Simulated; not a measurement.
**PaTe (wurtzite structure)**

Computed with an electronic-structure code (plane waves, PAW, 420 eV cutoff): PBE+U (U_eff = 3 eV on Pa 5f), scalar-relativistic, collinear spin, 8×8×4 k-mesh, Gaussian smearing of 0.05 eV; PAW files: the program's generated set soft_2.

```
Pa Te
1.0
     4.47078    0.00000    0.00000
    -2.23539    3.87181    0.00000
     0.00000    0.00000    9.83885
Pa Te
2 2
Direct
  0.66667 0.33333 0.97156
  0.33333 0.66667 0.47156
  0.66667 0.33333 0.65364
  0.33333 0.66667 0.15364
```

This is a trial structure: such lanthanide and actinide compounds mostly take the rock-salt structure.

Magnetic state: ferromagnetic, site spin moments Pa 1.93 μB.

At this volume the pressure is -0.07 GPa.

Path: Γ–M–K–Γ–A–L–H–A | L–M | H–K, with Γ = (0.000, 0.000, 0.000), M = (0.500, 0.000, 0.000), K = (0.333, 0.333, 0.000), A = (0.000, 0.000, 0.500), L = (0.500, 0.000, 0.500), H = (0.333, 0.333, 0.500) in reciprocal vectors of the calculation's cell.

Bands as a text map, energy in eV from the Fermi level (dashes), each leg drawn with the same width, + spin up, o spin down, # both:
```
  1.75 | ### +#o##++oo o  #o#   ####++#o +  +++++++++ oo++ ++####oo+++ oo  
  1.50 |++#######+#o  o ++++++++##oooo  + oooo       +  oooooooo### ++   oo
  1.25 |##+ #o + oo+o  +##o#####      o+ o    oo      +o          +   +    
  1.00 | +#+  + +++o###ooo#++   +++   +oo       ooooooo+      ++++ oooo####
  0.75 |  +#++ oooo++ooo   o     +++++           oo     ++ +++ oooooooooooo
  0.50 |##oooo#++   o++##########ooooo#oo +++++oo  oooo#oo++###++++      ++
  0.25 |  ##++   ++#++ +##o#+    ##+   ++#ooooo++++++++   oo       ++++++  
  0.00 |+#+-oo----o--------+#+###++++++----------------+++--oo-------------
 -0.25 |o  ++ oooo   ++   +  o         +              +       ooooo    ++++
 -0.50 |+++ +++++++++  +++  ++++++++++  ++++++++++++++  ++++++++++++++++   
 -0.75 |  ++++++++++++++++++          ++++  ++++++++++++    +++++++++++++++
 -1.00 |   ++++++++++++++++             ++++++++++++++    +++++++++++++++++
 -1.25 |  +++++++        +++          ++              ++         ++        
 -1.50 |+++                 ++++++++++                  ++                 
 -1.75 |+                    ++++                                          
 -2.00 |                                                                   
 -2.25 |ooooooooo          ooooooo                             oooo        
 -2.50 |+#+++++++oo      oo##+#####ooooooo            oooo oooo++++        
 -2.75 |###ooo   ++oooooo#####++++++++#+++###ooooooooo+#++#####    oooooooo
 -3.00 | +######ooo#++++####+         +o     +++++++++o+   ++++####++++++++
 -3.25 |   ##+####++#oo#++o            +ooooooo     oo+   oooo#####     ooo
 -3.50 |  ++ o++++#o ++  o++            +++++++#oo o++    +++++++++ oo##+++
 -3.75 |oooo++     +#ooo#+ooooooo               +##+               ###ooooo
 -4.00 | +++oo     oo###oo+++    ooo  oooo    ooo++ooooo           +++++###
 -4.25 |+  o##oooo#+++ +++oo +++++oooo  ++oooo+++  ++++ ooooooooooo        
 -4.50 |ooo +++++++       + oooooo++ +++  ++++         ++ +++++++++        
 -4.75 |   +               +      +++                    +                 
 -5.00 |+++                 ++++++                                         
        Γ      M      K      Γ      A      L      H      AL       MH      K
```

(1) By these bands, is it a metal or an insulator, and if it has a gap, where are the band edges on this path?

Answer:

(1) A metal: bands cross the Fermi level.

Open d and f shells can converge to several self-consistent states; this is the one that the run reached. No spin–orbit coupling, a notable omission for heavy elements. Site moments are of spin, integrated over atomic spheres. A U this large suits insulating oxides and halides; in metallic or weakly ionic compounds it tends to overlocalise the f shell and to swell the cell, often by several per cent. Moments, order and f weight that it makes in a metal aren't predictions.

Cost: the run behind this (4 atoms in its input, 3 SCF iterations) needed 68 s of wall time on 2 threads (processor not recorded). The program was a development build.
